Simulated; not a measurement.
Consider the following.

HfSiO₄:
Space group I4₁/amd, origin choice 1 (No. 141); a = 6.582 Å, b = 6.582 Å, c = 5.971 Å, α = 90.00°, β = 90.00°, γ = 90.00°

| atom | site | symmetry | x | y | z |
|---|---|---|---|---|---|
| O | 16h | .m. | 0.3154 | 0.0000 | 0.0699 |
| Si | 4b | -4m2 | 0.0000 | 0.0000 | 0.5000 |
| Hf | 4a | -4m2 | 0.0000 | 0.0000 | 0.0000 |
(The calculation used a cell of 12 atoms; values per cell refer to that cell.)

This is the r²SCAN-relaxed structure.

All from r²SCAN (plane waves, PAW), unless another level is named. Give the Bader charges.

O -1.53, Si +3.32, Hf +2.81 e.

Space group I4_1/amd. The r²SCAN relaxation kept the symmetry of its start. No spin polarisation was allowed. Spin–orbit coupling is left out wherever it is not named.

Potentials: the later of the program's two PAW sets.
